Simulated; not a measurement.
A 4-atom cell of Pb2TeSe (R-3m) from a materials database, relaxed with r2SCAN+rVV10, was run under altered settings. All numbers are computed, without spin polarisation but where a row says otherwise.

```yaml
crystal:
  lattice:
    - [2.23315, 1.28931, 7.28144]
    - [-2.23315, 1.28931, 7.28144]
    - [0.00000, -2.57862, 7.28144]
  atoms:
    - { symbol: Te, position: [0.50000, 0.50000, 0.50000] }
    - { symbol: Pb, position: [0.74453, 0.74453, 0.74453] }
    - { symbol: Pb, position: [0.25547, 0.25547, 0.25547] }
    - { symbol: Se, position: [0.00000, 0.00000, 0.00000] }
```

The base run's other keys:
```yaml
kpoints:
  mp_grid: { grid: [4, 4, 4] }
hamiltonian:
  xc: hse06
scf:
  occupations: { method: fixed }
  n_extra_bands: 5
```

It takes 17 iterations with 2467 plane waves at 420 eV and 13 k points, and leaves a mean stress of +0.67 GPa. The gap over this mesh is 0.943 eV. It ran on 4 threads of Arm Neoverse N1, with other jobs on the host.

Outcomes, with energy and stress as changes against the base:
```tsv
setting	outcome	ΔF (meV/atom)	Δ mean stress (GPa)	gap on the mesh (eV)	iterations	wall time
PBE hybrid, exx coeff 0.05, omega 0.5 1/Å	converged	–	+0.9	0.572	13	59 s
PBE hybrid, exx coeff 0.2, unscreened	converged	–	+0.2	1.303	17	62 s
PBE hybrid, exx coeff 1.0, omega 0.5 1/Å	converged	–	-1.4	1.141	25	84 s
PBE hybrid, exx coeff 1.5, omega 0.3 1/Å	refused	–	–	–	–	0.04 s
basis.ecutwfc: 600	converged	-0.8	0.0	0.943	17	2 min
```
A dash marks a value that wasn't obtained or can't be compared. Stress is positive in compression. The base took 63 s.

- PBE hybrid, exx coeff 0.05, omega 0.5 1/Å. That is 5 % exact exchange, screened with ω = 0.5 1/Å, against HSE06's 25 % screened at 0.208 1/Å. The mean stress moves by +0.9 GPa and the gap on the mesh by -0.371 eV (to 0.572). Totals of different functionals aren't comparable.
- PBE hybrid, exx coeff 0.2, unscreened. That is 20 % exact exchange, at all ranges, against HSE06's 25 % screened at 0.208 1/Å. The mean stress moves by +0.2 GPa and the gap on the mesh by +0.360 eV (to 1.303). Totals of different functionals aren't comparable.
- PBE hybrid, exx coeff 1.0, omega 0.5 1/Å. That is 100 % exact exchange, screened with ω = 0.5 1/Å, against HSE06's 25 % screened at 0.208 1/Å. The mean stress moves by -1.4 GPa and the gap on the mesh by +0.198 eV (to 1.141). Totals of different functionals aren't comparable.
- PBE hybrid, exx coeff 1.5, omega 0.3 1/Å. It is rejected at once. Error: invalid value for `hamiltonian.xc.exx.coeff`: must be finite and in (0, 1]; got 1.5

Within 1 meV an atom, 0.1 GPa and 0.005 eV of the base stay: basis.ecutwfc: 600.

Spin-orbit coupling is left out; in compounds of Pb, Bi, Tl or Hg it can lower a gap by up to about 1 eV, split its edges or invert the bands.

The program warns that its thresholds are loose for a hybrid's stress.
